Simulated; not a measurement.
Unnamed-code input:

Unnamed-code input:
```yaml
crystal:
  lattice:
    - [2.3854865727, 1.3772613149, 11.5497926273]
    - [-2.3854865727, 1.3772613149, 11.5497926273]
    - [0.0, -2.7545226297, 11.5497926273]
  atoms:
    - { symbol: K, position: [0.0, 0.0, 0.0] }
    - { symbol: K, position: [0.7777769557, 0.7777769557, 0.7777769557] }
    - { symbol: K, position: [0.2222230443, 0.2222230443, 0.2222230443] }
kpoints:
  mp_grid: { grid: [10, 10, 10] }
  band_path:
    path:
      - [[0.0, 0.0, 0.0], [0.5, 0.5, 0.5], [0.8238536667, 0.1761463333, 0.5]]  # Γ-T-H_2
      - [[0.5, -0.1761463333, 0.1761463333], [0.5, 0.0, 0.0], [0.0, 0.0, 0.0], [0.3380731667, -0.3380731667, 0.0]]  # H_0-L-Γ-S_0
      - [[0.6619268333, 0.0, 0.3380731667], [0.5, 0.0, 0.5], [0.0, 0.0, 0.0]]  # S_2-F-Γ
    npoints: 16
hamiltonian:
  xc: r2scan
  dispersion: d4
  pseudopotentials: { kind: paw }
scf:
  n_extra_bands: 8
  convergence: { dr2_threshold: 0.0000000001 }
  occupations: { method: gaussian, width: 0.1 }
checkpoint: { write: metal.run }
output:
  forces: true
  stress: true
  eigenvalues: true
  cutoff_correction: 700 eV
  dos:
    e_range: [-15.0, 12.0]
    de: 0.05
    nscf_kmesh: { grid: [15, 15, 15] }
    projected: { site_lists: { cell: [K] } }
```

Output (shortened):

```
basis.fft_grid_basis auto: the FFT boxes are laid along the combinations [[1, 0, -1], [0, 1, -1], [0, 0, 1]] of the cell's own vectors, 4.771, 4.771 and 11.874 …
Pseudopotentials: kind: paw
Pseudopotential: K, paw, valence charge 9
Functional definition: r2SCAN
Crystal: 3 atoms, lattice volume = 227.677 Å³
Basis set: ecut = 500 eV, 5767 PW (Γ), FFT grids on a1−a3, a2−a3, a3, exchange–correlation on 144×144×360 points (64 copies of the dense FFT grid, shifted against one another)
Bands: 22, of which v1, the nominal top of the filled ones, is band 14 counted from 1 (13 counted from 0)
Symmetry: 12 space group operations
Space group: R-3m (ITA 166), of the structure as read, at distance tolerance 6.1e-5 Å
k-points: 116 of 1000
PAW frozen core: K, regenerated for the run's functional
Initial wavefunctions: pseudopotential atomic-orbital guess
Eigensolver: davidson
Functional: x = r2scan, c = r2scan; τ floored in thin density (d = 2e-4 eV/Å³)
SCF iter   1: F=—  HF=-4627.500925 eV  |F-HF|=—  |Δ(HF+E_count)|=         —  Δρ=2.19e-3  dr2=4.80e-3  dr2_τ=3.93e-4  ethr=1.77e-3  ⟨swp⟩=6.8  Hψ=13967  notcnv=0  defer=21
all-band conjugate gradients solve this SCF's bands
preconditioner: auto → Kerker (q_TF=auto, 1.912 Å⁻¹)
SCF iter   2: F=—  HF=-4627.500630 eV  |F-HF|=—  |Δ(HF+E_count)|=   2.95e-4  Δρ=1.15e-3  dr2=1.69e-3  dr2_τ=4.82e-5  ethr=1.78e-5  ⟨swp⟩=3.0  Hψ=5453  notcnv=0  defer=274
SCF iter   3: F=—  HF=-4627.502249 eV  |F-HF|=—  |Δ(HF+E_count)|=   1.62e-3  Δρ=2.05e-4  dr2=2.83e-4  dr2_τ=1.87e-6  ethr=6.27e-6  ⟨swp⟩=2.7  Hψ=3859  notcnv=0  defer=274
SCF iter   4: F=—  HF=-4627.502277 eV  |F-HF|=—  |Δ(HF+E_count)|=   2.80e-5  Δρ=6.15e-5  dr2=1.17e-5  dr2_τ=2.53e-7  ethr=1.05e-6  ⟨swp⟩=2.9  Hψ=3540  notcnv=0  defer=274
SCF iter   5: F=—  HF=-4627.502270 eV  |F-HF|=—  |Δ(HF+E_count)|=   6.66e-6  Δρ=2.03e-5  dr2=2.74e-6  dr2_τ=5.98e-8  ethr=4.35e-8  ⟨swp⟩=2.1  Hψ=3442  notcnv=0  defer=274
SCF iter   6: F=—  HF=-4627.502218 eV  |F-HF|=—  |Δ(HF+E_count)|=   5.24e-5  Δρ=8.33e-6  dr2=3.83e-7  dr2_τ=9.65e-9  ethr=1.02e-8  ⟨swp⟩=2.0  Hψ=3480  notcnv=0  defer=274
SCF iter   7: F=—  HF=-4627.502217 eV  |F-HF|=—  |Δ(HF+E_count)|=   6.59e-7  Δρ=1.69e-6  dr2=2.08e-8  dr2_τ=3.09e-10  ethr=1.42e-9  ⟨swp⟩=2.9  Hψ=3531  notcnv=0  defer=274
SCF iter   8: F=—  HF=-4627.502217 eV  |F-HF|=—  |Δ(HF+E_count)|=  5.64e-10  Δρ=3.64e-7  dr2=7.16e-10  dr2_τ=1.41e-11  ethr=7.69e-11  ⟨swp⟩=2.0  Hψ=3490  notcnv=0  defer=274
SCF iter   9: F=-4627.502217 eV  HF=-4627.502217 eV  |F-HF|=2.73e-12  |Δ(HF+E_count)|=  3.75e-10  Δρ=9.20e-8  dr2=5.38e-11  dr2_τ=4.30e-13  ethr=1.00e-12  ⟨swp⟩=10.6  Hψ=12755  notcnv=0
SCF 1 converged in 9 iterations: F = -4627.502217 eV  dr2 = 5.38e-11
NSCF: frozen V_eff on 115 k-points
NSCF: frozen V_eff on 344 k-points
SCF converged after 9 iterations
Free energy (F): -4627.502217 eV
Harris-Foulkes:  -4627.502217 eV  (|F-HF|=2.73e-12)
Internal energy: -4627.492558 eV  (E = F + TS)
E sigma→0 (E₀):  -4627.497388 eV
Entropy (-TS):   -0.009659 eV (-3.220 meV/atom)
Estimated correction to a cutoff of 700 eV: -0.001882 eV
Fermi energy:    1.674565 eV
--- Per-component energies (eV) ---
  E_band       = -451.961936
  E_kinetic    = 756.537280
  E_local      = -2282.922458  (includes V_loc(G=0)·N_el)
  E_nonlocal   = 38.305799
  E_hartree    = 815.066483
  E_xc         = -396.664780
  E_vxc        = -552.047085  (∫ρ·V_xc dr)
  E_paw        = -2363.688886  (= ΣΔE_a)
  E_vpaw       = -75.513659  (= ΣTr[D̂ρ^β])
  E_aug_tail   = -0.000006  (compensation charges beyond the density's cutoff)
  E_vtau       = 33.545285  (kinetic-family band-sum trace: ∫τ·v_τ [+ j·A + Jᵃ·Aᵃ] dr)
  E_ewald      = -1193.476636
  E_disp       = -0.060798  (pairwise vdW)
  E_core_change = -0.588555  (= ΣΔE_core)
  E_smearing   = -0.009659  (= −TS)
  E_closure    = 0.000000  (closes the sum)
  Σ components = -4627.502217   (vs F -4627.502217, Δ=0.00e0)
  [band-id]    e_kinetic+e_local+e_nonlocal+2·e_hartree+e_vxc+e_vpaw+e_augmentation_tail+e_vtau = -451.961879   (vs E_band -451.961936, Δ=5.74e-5)
--- Forces (eV/Å), atoms counted from 1 ---
  atom   1  K      0.00000000     0.00000000     0.00000000
  atom   2  K      0.00000000     0.00000000    -0.00016243
  atom   3  K      0.00000000     0.00000000     0.00016243
  max |Σ_I F_I| component: 0.0 eV/Å
--- Stress (GPa, compression-positive) ---
       -0.000550       0.000000       0.000000
        0.000000      -0.000550       0.000000
        0.000000       0.000000       0.000371
  P = ⅓ Tr σ = -0.0002 GPa (-0.002 kbar)
  The stress holds the Pulay correction. Without it, at fixed plane waves, as pw.x and ABINIT print it: P = -0.0038 GPa
  The stress includes an estimate of the error left by incomplete SCF convergence (largest component  0.0000 GPa …
--- Band table (eV; the first three rows and the last of 116) ---
  k-point 0: bands = ["-31.9102", "-31.9075", "-31.9074", "-14.6335", "-14.6334", "-14.5915", "-14.5915", "-14.5913", "-14.5913", "-14.5847", "-14.5845", "-14.5845", "-0.5779", "0.7381", "0.7383", "3.8740", "3.8783", "6.1087", "6.1087", "6.1988", "6.1988", "6.3268"]
  k-point 1: bands = ["-31.9099", "-31.9074", "-31.9072", "-14.6345", "-14.6310", "-14.5960", "-14.5942", "-14.5929", "-14.5924", "-14.5892", "-14.5855", "-14.5852", "-0.4684", "0.7546", "0.9193", "3.8174", "4.0385", "5.6960", "5.7664", "6.1519", "6.1876", "6.2298"]
  k-point 2: bands = ["-31.9091", "-31.9070", "-31.9067", "-14.6338", "-14.6296", "-14.6065", "-14.6020", "-14.6003", "-14.5962", "-14.5954", "-14.5879", "-14.5871", "-0.1453", "0.9660", "1.2870", "3.8563", "4.2452", "4.8645", "5.0657", "5.6214", "6.2150", "6.2620"]
  k-point 115: bands = ["-31.9093", "-31.9093", "-31.9066", "-14.6495", "-14.6011", "-14.6011", "-14.5937", "-14.5937", "-14.5869", "-14.5869", "-14.5868", "-14.5868", "-0.2354", "-0.2353", "2.1736", "2.2025", "5.4871", "5.5067", "6.0851", "6.0851", "6.2787", "6.2787"]
  band table: 22 of 22 bands, residual norms ≤ 1.0e-3 eV
```

Cost: around 3 core-minutes (rough) on shared cores.

The first step of the workflow began from a Materials Project structure, measured or hypothetical; the Crystallography Open Database copy checked does not list it. It is not the phase usual at ambient conditions (space group No. 229). The r²SCAN+D4 relaxation kept the symmetry of its start; its stability against distortions is not shown here. The pairwise dispersion correction was not fitted to metals. Axis ratios of metals converge slowly with the k-mesh, so a and c are less sure than the volume.

Potentials: the later of the program's two PAW sets.

The unnamed code is a plane-wave DFT program.
